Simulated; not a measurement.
Unnamed-code input:

Unnamed-code input:
```yaml
crystal:
  lattice:
    - [0.0, 2.827227843, 2.827227843]
    - [2.827227843, 0.0, 2.827227843]
    - [2.827227843, 2.827227843, 0.0]
  atoms:
    - { symbol: Li, position: [0.25, 0.25, 0.25] }
    - { symbol: Li, position: [0.75, 0.75, 0.75] }
    - { symbol: S, position: [0.0, 0.0, 0.0] }
kpoints:
  mp_grid: { grid: [9, 9, 9] }
  band_path:
    path:
      - [[0.0, 0.0, 0.0], [0.5, 0.0, 0.5], [0.625, 0.25, 0.625]]  # Γ-X-U
      - [[0.375, 0.375, 0.75], [0.0, 0.0, 0.0], [0.5, 0.5, 0.5], [0.5, 0.25, 0.75], [0.5, 0.0, 0.5]]  # K-Γ-L-W-X
      - [VBM, CBM]
    npoints: 18
basis: { xc_grid: 2 }
hamiltonian:
  xc: pbesol
  pseudopotentials: { kind: paw }
scf:
  n_extra_bands: 8
  convergence: { dr2_threshold: 0.0000000001 }
  occupations: { method: fixed }
checkpoint: { write: static.run }
output:
  forces: true
  stress: true
  eigenvalues: true
  cutoff_correction: 700 eV
  dos:
    e_range: [-15.0, 12.0]
    de: 0.05
    nscf_kmesh: { grid: [13, 13, 13] }
    projected: { site_lists: { cell: [Li, S] } }
```

Output (shortened):

```
Pseudopotentials: kind: paw
Pseudopotential: Li, paw, valence charge 3
Pseudopotential: S, paw, valence charge 6
Functional definition: PBEsol
Crystal: 3 atoms, lattice volume = 45.197 Å³
Basis set: ecut = 420 eV, 893 PW (Γ), exchange–correlation on 54×54×54 points (8 copies of the dense FFT grid, shifted against one another)
Bands: 14, of which v1, the nominal top of the filled ones, is band 6 counted from 1 (5 counted from 0)
Symmetry: 48 space group operations
Space group: Fm-3m (ITA 225), of the structure as read, at distance tolerance 3.6e-5 Å
k-points: 35 of 729
PAW frozen core: S, regenerated for the run's functional, and the local potential with it
Initial wavefunctions: pseudopotential atomic-orbital guess
Eigensolver: davidson
Functional: x = pbesol(κ = 0.804, μ = 0.12345679012345678), c = pbesol(β = 0.046)
SCF iter   1: F=—  HF=-1294.965070 eV  |F-HF|=—  |Δ(HF+E_count)|=         —  Δρ=3.13e-3  dr2=6.38e-3  ethr=1.77e-3  ⟨swp⟩=4.1  Hψ=2479  notcnv=0  defer=152
all-band conjugate gradients solve this SCF's bands
preconditioner: auto → none
SCF iter   2: F=—  HF=-1294.961609 eV  |F-HF|=—  |Δ(HF+E_count)|=   3.46e-3  Δρ=1.00e-3  dr2=2.32e-4  ethr=5.32e-5  ⟨swp⟩=3.0  Hψ=983  notcnv=0  defer=206
SCF iter   3: F=—  HF=-1294.961418 eV  |F-HF|=—  |Δ(HF+E_count)|=   1.90e-4  Δρ=2.78e-4  dr2=2.72e-5  ethr=1.93e-6  ⟨swp⟩=2.0  Hψ=662  notcnv=0  defer=204
SCF iter   4: F=—  HF=-1294.961354 eV  |F-HF|=—  |Δ(HF+E_count)|=   6.40e-5  Δρ=4.52e-5  dr2=5.26e-7  ethr=2.26e-7  ⟨swp⟩=3.0  Hψ=583  notcnv=0  defer=100
SCF iter   5: F=—  HF=-1294.961356 eV  |F-HF|=—  |Δ(HF+E_count)|=   1.21e-6  Δρ=6.02e-6  dr2=2.78e-8  ethr=4.39e-9  ⟨swp⟩=2.7  Hψ=543  notcnv=0  defer=100
SCF iter   6: F=—  HF=-1294.961356 eV  |F-HF|=—  |Δ(HF+E_count)|=   8.80e-9  Δρ=8.19e-7  dr2=3.63e-10  ethr=2.31e-10  ⟨swp⟩=2.0  Hψ=524  notcnv=0  defer=100
SCF iter   7: F=-1294.961356 eV  HF=-1294.961356 eV  |F-HF|=4.77e-12  |Δ(HF+E_count)|=  6.14e-11  Δρ=9.75e-8  dr2=7.64e-12  ethr=1.00e-12  ⟨swp⟩=8.5  Hψ=2285  notcnv=0
SCF 1 converged in 7 iterations: F = -1294.961356 eV  dr2 = 7.64e-12
NSCF: frozen V_eff on 16 k-points
NSCF: frozen V_eff on 16 k-points
NSCF: frozen V_eff on 16 k-points
NSCF: frozen V_eff on 5 k-points
NSCF: frozen V_eff on 5 k-points
NSCF: frozen V_eff on 11 k-points
NSCF: frozen V_eff on 9 k-points
NSCF: frozen V_eff on 5 k-points
NSCF: frozen V_eff on 9 k-points
NSCF: frozen V_eff on 4 k-points
NSCF: frozen V_eff on 6 k-points
NSCF: frozen V_eff on 4 k-points
NSCF: frozen V_eff on 6 k-points
NSCF: frozen V_eff on 4 k-points
NSCF: frozen V_eff on 129 k-points
NSCF: frozen V_eff on 84 k-points
SCF converged after 7 iterations
Free energy (F): -1294.961356 eV
Harris-Foulkes:  -1294.961356 eV  (|F-HF|=4.77e-12)
Internal energy: -1294.961356 eV  (E = F + TS)
E sigma→0 (E₀):  -1294.961356 eV
Estimated correction to a cutoff of 700 eV: -0.000810 eV
Fermi energy:    2.445977 eV
--- Per-component energies (eV) ---
  E_band       = -174.278587
  E_kinetic    = 152.718584
  E_local      = -363.922319  (includes V_loc(G=0)·N_el)
  E_nonlocal   = -37.746915
  E_hartree    = 110.033351
  E_xc         = -118.843766
  E_vxc        = -116.898996  (∫ρ·V_xc dr)
  E_paw        = -623.519574  (= ΣΔE_a)
  E_vpaw       = -28.495709  (= ΣTr[D̂ρ^β])
  E_aug_tail   = 0.000034  (compensation charges beyond the density's cutoff)
  E_ewald      = -413.742700
  E_core_change = 0.061949  (= ΣΔE_core)
  E_smearing   =  0.000000  (= −TS)
  E_closure    =  0.000000  (closes the sum)
  Σ components = -1294.961356   (vs F -1294.961356, Δ=0.00e0)
  [band-id]    e_kinetic+e_local+e_nonlocal+2·e_hartree+e_vxc+e_vpaw+e_augmentation_tail = -174.278619   (vs E_band -174.278587, Δ=-3.27e-5)
--- Forces (eV/Å), atoms counted from 1 ---
  atom   1  Li     0.00000000     0.00000000     0.00000000
  atom   2  Li     0.00000000     0.00000000     0.00000000
  atom   3  S      0.00000000     0.00000000     0.00000000
  max |Σ_I F_I| component: 3.70e-17 eV/Å
--- Stress (GPa, compression-positive) ---
        0.011508       0.000000       0.000000
        0.000000       0.011508       0.000000
        0.000000       0.000000       0.011508
  P = ⅓ Tr σ = 0.0115 GPa (0.115 kbar)
  The stress holds the Pulay correction. Without it, at fixed plane waves, as pw.x and ABINIT print it: P = 0.0077 GPa
  The stress includes an estimate of the error left by incomplete SCF convergence (largest component 0.0001 GPa).
--- Band table (eV; the first three rows and the last of 35) ---
  k-point 0: bands = ["-41.0284", "-40.9786", "-8.6347", "2.4460", "2.4460", "2.4460", "6.6605", "8.5848", "8.5848", "8.5848", "13.5437", "13.5437", "14.8458", "14.8458"]
  k-point 1: bands = ["-41.0268", "-40.9800", "-8.5875", "1.9331", "2.3714", "2.3714", "7.0258", "8.7811", "8.7811", "8.8808", "12.6967", "12.6967", "14.9654", "16.1723"]
  k-point 2: bands = ["-41.0221", "-40.9840", "-8.4616", "0.9299", "2.1999", "2.1999", "7.6349", "9.1149", "9.1149", "9.6260", "12.1769", "12.1769", "15.3326", "18.2522"]
  k-point 34: bands = ["-41.0041", "-41.0002", "-8.0455", "0.2801", "0.6397", "0.8621", "7.7313", "9.6901", "10.9410", "11.9579", "13.6211", "14.1374", "15.7223", "17.2443"]
  band table: 14 of 14 bands, residual norms ≤ 1.0e-3 eV
```

Cost: around 5 core-seconds (rough) on shared cores.

The PBEsol relaxation kept the symmetry of its start.

Potentials: the later of the program's two PAW sets.

The unnamed code is a plane-wave DFT program.
